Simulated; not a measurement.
# Relaxing Ba₃As₂

Computed with an electronic-structure code, DFT r2SCAN, scalar-relativistic, plane waves, PAW. Settings: 500 eV cutoff, 6×6×4 k-mesh, Gaussian smearing of 0.02 eV, no spin polarisation.

What was changed in Mg3Sb2: Mg → Ba, Sb → As on all its sites, cell and atoms relaxed.

Command:

```bash
dft run input.yaml --threads 1 --pin off --max-ram 2560MiB --backend cpu --events-out ev --progress --plain --runs-dir out
```

Input:

```yaml
crystal:
  lattice:
    - [5.3582205117, 0.0, 0.0]
    - [-2.6791102558, 4.6403550822, 0.0]
    - [0.0, 0.0, 8.4907859559]
  atoms:
    - { symbol: Ba, position: [0.3333333333, 0.6666666667, 0.6336636229] }
    - { symbol: Ba, position: [0.6666666667, 0.3333333333, 0.3663363771] }
    - { symbol: Ba, position: [0.0, 0.0, 0.0] }
    - { symbol: As, position: [0.3333333333, 0.6666666667, 0.2287383468] }
    - { symbol: As, position: [0.6666666667, 0.3333333333, 0.7712616532] }
basis:
  ecutwfc: 500
kpoints:
  mp_grid: { grid: [6, 6, 4] }
hamiltonian:
  xc: r2scan
scf:
  occupations: { method: gaussian, width: 0.02 }
output:
  forces: true
  stress: true
  eigenvalues: true
relax:
  adjacent_minimum: "off"
  f_tol: 0.01
  max_steps: 60
  cell: { stress_tol: 0.1 }
```

F is the free energy. Steps run on the plane waves of an earlier cell, but the last one, and at times one on the way, on a freshly chosen basis, so a repeated geometry can differ a little in energy.

At step 8 the energy rises: a step can overshoot before the optimiser corrects it.

Steps:

| step | F − F(1) (eV) | largest force component (eV/Å) | V (Å³/atom) | P (GPa) |
| --- | --- | --- | --- | --- |
| 1 | 0.0000 | 0.592 | 42.223 | -1.63 |
| 2 | -0.1317 | 0.266 | 40.129 | 0.32 |
| 3 | -0.1543 | 0.045 | 40.221 | -0.02 |
| 4 | -0.1594 | 0.022 | 40.081 | -0.02 |
| 5 | -0.1698 | 0.020 | 39.718 | 0.05 |
| 6 | -0.1922 | 0.088 | 39.139 | -0.04 |
| 7 | -0.2184 | 0.146 | 38.359 | 0.01 |
| 8 | -0.1800 | 0.174 | 37.571 | 0.38 |
| 9 | -0.2253 | 0.061 | 38.378 | -0.06 |
| 10 | -0.2278 | 0.008 | 38.235 | 0.00 |
| 11 | -0.2276 | 0.008 | 38.235 | 0.00 |

Relaxed structure:

```yaml
crystal:
  lattice:
    - [5.57740, 0.00000, 0.00000]
    - [-2.78870, 4.83017, 0.00000]
    - [0.00000, 0.00000, 7.09630]
  atoms:
    - { symbol: Ba, position: [0.33333, 0.66667, 0.69548] }
    - { symbol: Ba, position: [0.66667, 0.33333, 0.30452] }
    - { symbol: Ba, position: [0.00000, 0.00000, 0.00000] }
    - { symbol: As, position: [0.33333, 0.66667, 0.21648] }
    - { symbol: As, position: [0.66667, 0.33333, 0.78352] }
```

Symmetry: P-3m1, No. 164, trigonal system. The conventional cell has a = 5.577 Å, b = 5.577 Å, c = 7.096 Å, α = 90.00°, β = 90.00°, γ = 120.00°. Ba (site symmetry 3m) is surrounded by 5 As at 3.28 to 3.70 Å. As (site symmetry 3m) has 8 Ba at 3.28 to 3.70 Å as nearest neighbours.

The run converged. It took 3.9 min on 1 thread of Arm Neoverse V2 (shared host), peak memory 1 GiB.